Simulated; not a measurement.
NbIr (L1₀ or tetragonal B2), relaxed with PBE (plane waves, PAW): a = b = 2.8720 Å, c = 3.8932 Å, α = β = γ = 90.00°.

* **ΔH_f (eV/atom)**: -0.54

The same phase is relaxed and computed with r²SCAN in the same code. What are the cell and these values now?

a = b = 2.860 Å, c = 3.874 Å, α = β = γ = 90.00°.

- ΔH_f (eV/atom) = -0.59

Standing as an ambient phase not checked: NbIr, L1₀ or tetragonal B2. All cells were relaxed under the symmetry of their starts (and spin orders); stability against distortions was not tested throughout. Rows with no word on spin ran without spin polarisation. Scalar-relativistic: spin–orbit coupling is off unless named, which matters more the heavier the elements.

Potentials: the later of the program's two PAW sets.

The program is a plane-wave DFT code.

Formation energies count from the lowest solids of the elements computed at the same level, not from gases.
